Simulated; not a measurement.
Question: Each is relaxed and computed with PBE in a plane-wave PAW code. Which is the only one with a gap?
A. Mn2Ge, P4/nmm (Mn on 2a, Mn on 2c, Ge on 2c)
B. SnO, P4/nmm (Sn on 2c, O on 2a)
C. SiMo2, P4/nmm (Mo on 2a, Mo on 2c, Si on 2c)
D. SnGe, C2/m (Sn on 2b, Ge on 2c)

Answer: B, SnO, P4/nmm (Sn on 2c, O on 2a). SnO: gap 0.50 eV (indirect); SnGe: metal; SiMo2: metal; Mn2Ge: metal. Spin orders computed, not proven ground states: Mn2Ge, P4/nmm (Mn on 2a, Mn on 2c, Ge on 2c) ferrimagnetic. Constructed cells (a structure type filled with these elements, in neither database checked): SnGe, C2/m (Sn on 2b, Ge on 2c); SiMo2, P4/nmm (Mo on 2a, Mo on 2c, Si on 2c); Mn2Ge, P4/nmm (Mn on 2a, Mn on 2c, Ge on 2c). Weakly bound layers, chains or molecules computed without a dispersion correction, so cells and soft constants are ill determined: SnO, P4/nmm (Sn on 2c, O on 2a). All cells were relaxed under the symmetry of their starts (and spin orders); stability against distortions was not tested throughout. Rows with no word on spin ran without spin polarisation. Scalar-relativistic: spin–orbit coupling is off unless named, which matters more the heavier the elements.

Potentials: the later of the program's two PAW sets.
